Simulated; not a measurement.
BP in space group Pnma (No. 62; B on 4c, P on 4c) at seven volumes, PBE+D3(BJ) (plane waves, PAW), shape and atoms relaxed at each. One row is withheld.

```json
[
 {"V (Å³/atom)": "12.165", "P (GPa)": "13.32", "gap on the k-mesh (eV)": "0.73"},
 {"V (Å³/atom)": "12.566", "P (GPa)": "8.87", "gap on the k-mesh (eV)": "0.70"},
 {"V (Å³/atom)": "12.967", "P (GPa)": "4.21", "gap on the k-mesh (eV)": "0.70"},
 {"V (Å³/atom)": "13.368", "P (GPa)": "0.00", "gap on the k-mesh (eV)": "0.71"},
 {"V (Å³/atom)": "13.769", "P (GPa)": "-3.70", "gap on the k-mesh (eV)": "0.72"},
 {"V (Å³/atom)": "14.170", "P (GPa)": "-6.92", "gap on the k-mesh (eV)": "0.74"},
 {"V (Å³/atom)": "14.571", "P (GPa)": "?", "gap on the k-mesh (eV)": "?"}
]
```

### Question
Fit the shown pressures and predict the withheld one.

### Answer
P = (3/2)B₀(x^(7/2) − x^(5/2))[1 + (3/4)(B′ − 4)(x − 1)] with x = (V₀/V)^(2/3). Least squares on the six rows gives V₀ = 13.382 Å³/atom, B₀ = 130 GPa, B′ = 1.89. At V = 14.571, x = 0.9448 and P = -10.15 GPa. The run itself gave -9.73 GPa.

### Question
Do the same for the gap.

### Answer
A parabola in y = ln(V/V₀) gives E_g = 0.71 + (0.3)y + (6)y² eV; at y = 0.0851 that is 0.77 eV. The run gave 0.76 eV.

The start of the workflow was typed in or built on a structure type; neither database checked (COD, Materials Project) lists it. It is not the phase usual at ambient conditions (space group No. 216). The PBE+D3(BJ) relaxation kept the symmetry of its start; whether a distortion lowers the energy is not shown. The volume moved by 24 % from the start of the relaxation.

Potentials: the earlier of the program's two PAW sets.
